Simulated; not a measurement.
NaSnN:
```cif
data_N2Na2Sn2
_chemical_formula_sum 'Sn2 Na2 N2'
_space_group_name_H-M_alt 'P63mc'
_space_group_IT_number 186
_space_group_name_Hall 'P 6c -2c'
_cell_length_a 3.33150
_cell_length_b 3.33150
_cell_length_c 10.88102
_cell_angle_alpha 90.000
_cell_angle_beta 90.000
_cell_angle_gamma 120.000
loop_
_atom_site_label
_atom_site_type_symbol
_atom_site_symmetry_multiplicity
_atom_site_Wyckoff_symbol
_atom_site_fract_x
_atom_site_fract_y
_atom_site_fract_z
_atom_site_occupancy
Sn1 Sn 2 a 0.00000 0.00000 0.00114 1
Na1 Na 2 b 0.33333 0.66667 0.24440 1
N1 N 2 b 0.66667 0.33333 0.09910 1
```

Relaxed with r²SCAN. The unnamed program at the r²SCAN level (PAW) gives a gap of 1.47 eV.

### Question
What gap does HSE06 give on the same cell (PAW)?

### Answer
1.72 eV, 0.25 eV more. The hybrid was solved on a coarser mesh and at special points; its gap is the smallest among all of these.

```json
[
 {"k": "Γ", "v1 r²SCAN": "-0.27", "c1 r²SCAN": "1.47", "v1 HSE06": "-0.45", "c1 HSE06": "1.72"},
 {"k": "A", "v1 r²SCAN": "-0.85", "c1 r²SCAN": "2.33", "v1 HSE06": "?", "c1 HSE06": "?"},
 {"k": "K", "v1 r²SCAN": "-0.01", "c1 r²SCAN": "2.76", "v1 HSE06": "?", "c1 HSE06": "?"},
 {"k": "H", "v1 r²SCAN": "-0.24", "c1 r²SCAN": "2.69", "v1 HSE06": "?", "c1 HSE06": "?"},
 {"k": "M", "v1 r²SCAN": "-0.55", "c1 r²SCAN": "1.74", "v1 HSE06": "?", "c1 HSE06": "?"},
 {"k": "L", "v1 r²SCAN": "-0.68", "c1 r²SCAN": "2.09", "v1 HSE06": "-0.76", "c1 HSE06": "2.37"}
]
```

### Question
Top valence (v1) and lowest conduction level (c1) in eV from each method's valence maximum (which need not be a listed point): supply the withheld HSE06 values.

### Answer

- H, v1 HSE06: -0.26
- H, c1 HSE06: 2.99
- M, v1 HSE06: -0.62
- M, c1 HSE06: 2.00
- K, v1 HSE06: 0.00
- K, c1 HSE06: 3.07
- A, v1 HSE06: -1.08
- A, c1 HSE06: 2.66

Cost on shared cores: the r²SCAN run (SCF on a 10×10×3 mesh, then bands and DOS) around 80 core-seconds (rough), the HSE06 run (SCF on 6×6×2, then a few points) roughly 110 core-seconds; the tasks are unlike.

Space group P6_3mc. The workflow started from an entry of the Crystallography Open Database (COD, 220 K). Its standing as an ambient phase is unchecked. The cell was relaxed with r²SCAN under the symmetry of its start; whether a distortion lowers the energy is not shown. Spin–orbit coupling is left out wherever it is not named.

Potentials: the later of the program's two PAW sets.
